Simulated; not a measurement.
RbGdSe2 in space group R-3m (No. 166; Se on 6c, Gd on 3b, Rb on 3a), r²SCAN (plane waves, PAW). The conduction-band minimum lies at F, with 3 equivalent valleys. Second derivatives d²E/dk² of the lowest band at one valley (eV·Å²), along Cartesian directions:

```csv
direction,d²E/dk²
[100],12.21
[010],21.38
[001],10.42
[110],8.853
[101],7.374
[011],13.63
```

**Question.** Find the principal effective masses, the density-of-states mass and the conductivity mass.

**Answer.** Off-diagonal terms follow from H_xy = H[110] − (H_xx + H_yy)/2, and m*/mₑ = 7.620 eV·Å² over each eigenvalue: 0.29, 0.55, 1.8. One valley's DOS mass (m₁m₂m₃)^(1/3) = 0.66, conductivity mass 3/(Σ 1/mᵢ) = 0.52 mₑ.

**Question.** The run is ferromagnetic, and the lowest conduction band is spin-up. What effective density of states Nc follows at 300 K for parabolic valleys, if this order is kept fixed and only that band is counted?

**Answer.** Nc = 2.509e19 × 3 × (0.66)^(3/2) / 2 (one spin channel) ≈ 2.0e19 cm⁻³. The halving rests on the imposed ferromagnetic order; it would not hold in a paramagnet, where both spins are equivalent on average.

The workflow started from an entry of the Crystallography Open Database (COD, 153 K). Whether it is the stable phase at ambient conditions was not checked. Symmetry was held in the r²SCAN relaxation; its stability against distortions is not shown here. Spin order of the final state: ferromagnetic, the only order run, not a proven ground state. The cell computed holds one magnetic atom, so no antiferromagnetic order was within reach. Caveat: open 4f shells can settle in a state that is not the lowest. Other orbital occupations within this spin state were not tried. No Hubbard U is applied. Scalar-relativistic: spin–orbit coupling is off unless named, which matters more the heavier the elements.

Potentials: the later of the program's two PAW sets.

Edges and masses are those of Kohn–Sham bands, whose gap is no quasiparticle gap.
